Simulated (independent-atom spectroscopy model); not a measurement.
Peak areas are calculated for a homogeneous solid (computed cross sections, dipole angular factors, TPP-2M paths, tabulated binding energies of the elements, no chemical shifts). The TPP-2M gap parameter is set to 0, which shortens the paths if the solid is an insulator. Listed are full shells bound by more than 14 eV, with kinetic energy above 150 eV and area above 1 % of the strongest (a doublet is listed only if both partners pass the cuts on binding and kinetic energy, and then whole if its stronger partner passes 1 %); Auger lines and the 2s levels of N, O and F are left out, and shallow levels are bands in real solids. Conditions: photon energy 1253.6 eV, 54.7° between source and analyser; density 5.39 g/cm³.

Task: Every element of the compound shows at least one peak. Which elements are present, and in what ratio?

```csv
binding energy (eV),relative intensity
15.3,6.1
16.3,3.2
18.1,11.0
20.7,7.7
30.5,3.5
83.3,8.7
106.4,3.2
112.0,42.1
113.0,28.9
136.9,100.0
141.7,78.0
147.0,3.4
239.1,51.5
248.7,26.2
326.7,20.3
412.2,66.3
434.3,43.5
532.0,32.2
643.5,24.9
761.9,6.4
891.8,5.2
```

In this model the signal per atom, relative to the largest, is 0.258 for the peak at 239.1, 1.00 for the peak at 136.9, 0.161 for the peak at 532.0.

Result: Rb₂PbO₂. Assignments: 15.3 Rb 4p3/2, 16.3 Rb 4p1/2, 18.1 Pb 5d5/2, 20.7 Pb 5d3/2, 30.5 Rb 4s, 83.3 Pb 5p3/2, 106.4 Pb 5p1/2, 112.0 Rb 3d5/2, 113.0 Rb 3d3/2, 136.9 Pb 4f7/2, 141.7 Pb 4f5/2, 147.0 Pb 5s, 239.1 Rb 3p3/2, 248.7 Rb 3p1/2, 326.7 Rb 3s, 412.2 Pb 4d5/2, 434.3 Pb 4d3/2, 532.0 O 1s, 643.5 Pb 4p3/2, 761.9 Pb 4p1/2, 891.8 Pb 4s. Intensity over signal per atom gives Rb 51.5/0.258 ≈ 200, Pb 100.0/1.00 ≈ 100, O 32.2/0.161 ≈ 200, in the ratio 2 : 1 : 2.
